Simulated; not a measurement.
The relaxed structure here is a generated cell of VPt2: the first start was made by placing the elements on the sites of a structure type, and the end was not matched to a known phase here, so it may be hypothetical.

A relaxed structure of VPt2. Computed with PBE (plane waves to 420 eV, PAW, scalar-relativistic).

```xyz
6
Lattice="5.4634 0.0000 0.0000 0.0000 5.4634 0.0000 0.0000 0.0000 3.9370" Properties=species:S:1:pos:R:3 pbc="T T T"
V      2.7317     2.7317     1.9685
V      0.0000     0.0000     0.0000
Pt     4.4398     4.4398     1.9685
Pt     1.7081     3.7553     0.0000
Pt     3.7553     1.7081     0.0000
Pt     1.0236     1.0236     1.9685
```

Problem. Determine the symmetry and give the standard cell with its independent sites.

Solution. Space group P4₂/mnm (No. 136); a = 5.463 Å, b = 5.463 Å, c = 3.937 Å, α = 90.00°, β = 90.00°, γ = 90.00°

```csv
atom,site,symmetry,x,y,z
V,2a,m.mm,0.0000,0.0000,0.0000
Pt,4g,m.2m,0.1874,0.1874,0.5000
```

This is the rutile type.

Problem. Give the shortest distances between elements (the closest pairs, up to four, under 3.6 Å).

Solution. Pt–V 2.42 Å; Pt–Pt 2.90 Å.

The volume per atom comes out as 19.59 Å³. The band gap comes out as zero (metallic), the density of states at the Fermi level is about 1.1 states/eV/atom (0.05 eV Fermi–Dirac broadening, 9×9×12 k-mesh) and the magnetic moment comes out as net 0.07 μB/atom, ferromagnetic.

Spin state reached: ferromagnetic (net 0.07 μB/atom), from parallel starting moments; other spin orders were not run from this start.

The run could not lose the symmetry of its start, so the end can be a saddle point.
